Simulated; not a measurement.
NiRhN2:
Space group R-3m, hexagonal axes (No. 166); a = 2.960 Å, b = 2.960 Å, c = 17.516 Å, α = 90.00°, β = 90.00°, γ = 120.00°

```json
[
 {"atom": "Rh", "site": "3b", "symmetry": "-3m", "x": "0.0000", "y": "0.0000", "z": "0.5000"},
 {"atom": "Ni", "site": "3a", "symmetry": "-3m", "x": "0.0000", "y": "0.0000", "z": "0.0000"},
 {"atom": "N", "site": "6c", "symmetry": "3m", "x": "0.0000", "y": "0.0000", "z": "0.1015"}
]
```
(The calculation used a cell of 4 atoms; values per cell refer to that cell.)

Relaxed at zero pressure with the unnamed program at the PBE level (PAW).

### Question
The volume is lowered by 6 % and shape and atoms relax at that volume. What pressure results, and how do the axes share the change?

### Answer
11.8 GPa; a -3.2 %, b -3.2 %, c 0.4 %; the energy rises by 24 meV/atom.

### Question
Give the new structure.

### Answer

Space group R-3m, hexagonal axes (No. 166); a = b = 2.8638 Å, c = 17.5882 Å, α = β = 90.00°, γ = 120.00°

```
atom  site  symmetry       x       y       z
----  ----  --------  ------  ------  ------
Rh      3b       -3m  0.0000  0.0000  0.5000
Ni      3a       -3m  0.0000  0.0000  0.0000
N       6c        3m  0.0000  0.0000  0.0998
```

The phase is kept; no other phase was compared at this pressure.

The start of the workflow was typed in or built on a structure type; neither database checked (COD, Materials Project) lists it. Its standing as an ambient phase is unchecked. Symmetry was held in the PBE relaxation; its stability against distortions is not shown here. The workflow began spin-polarised and lost its moments. Its formation energy is positive at this level, so the cell may be metastable or incomplete.

Potentials: the earlier of the program's two PAW sets.
